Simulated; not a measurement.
GaAs (zinc blende, F-43m) under volume change, r²SCAN in a plane-wave PAW code, scaled uniformly.

```json
[
 {"V (Å³/atom)": "20.685", "E − E(relaxed) (meV/atom)": "49.6", "P (GPa)": "8.48", "gap on the k-mesh (eV)": "1.57"},
 {"V (Å³/atom)": "21.366", "E − E(relaxed) (meV/atom)": "20.8", "P (GPa)": "5.17", "gap on the k-mesh (eV)": "1.48"},
 {"V (Å³/atom)": "22.048", "E − E(relaxed) (meV/atom)": "4.9", "P (GPa)": "2.37", "gap on the k-mesh (eV)": "1.22"},
 {"V (Å³/atom)": "22.730", "E − E(relaxed) (meV/atom)": "0.0", "P (GPa)": "0.00", "gap on the k-mesh (eV)": "0.97"},
 {"V (Å³/atom)": "23.412", "E − E(relaxed) (meV/atom)": "4.4", "P (GPa)": "-2.00", "gap on the k-mesh (eV)": "0.73"},
 {"V (Å³/atom)": "24.094", "E − E(relaxed) (meV/atom)": "16.6", "P (GPa)": "-3.69", "gap on the k-mesh (eV)": "0.51"},
 {"V (Å³/atom)": "24.776", "E − E(relaxed) (meV/atom)": "35.4", "P (GPa)": "-5.11", "gap on the k-mesh (eV)": "0.30"}
]
```

**Question.** What does a third-order Birch–Murnaghan fit give for V₀, B₀ and B′?

**Answer.** V₀ = 22.73 Å³/atom, B₀ = 72.3 GPa, B′ = 4.6.

**Question.** How does the gap respond to pressure near equilibrium?

**Answer.** It widens under pressure: from 0.73 eV at -2.00 GPa through 0.97 eV at zero pressure to 1.22 eV at 2.37 GPa (for the gap sampled on this mesh).

The cell was relaxed with r²SCAN under the symmetry of its start; phonons on a q-mesh show no instability. Scalar-relativistic: spin–orbit coupling is off unless named, which matters more the heavier the elements.

Potentials: the earlier of the program's two PAW sets. The files were generated under PBE; for other functionals the program regenerates the frozen cores, and for LDA and PBEsol the local potential too.
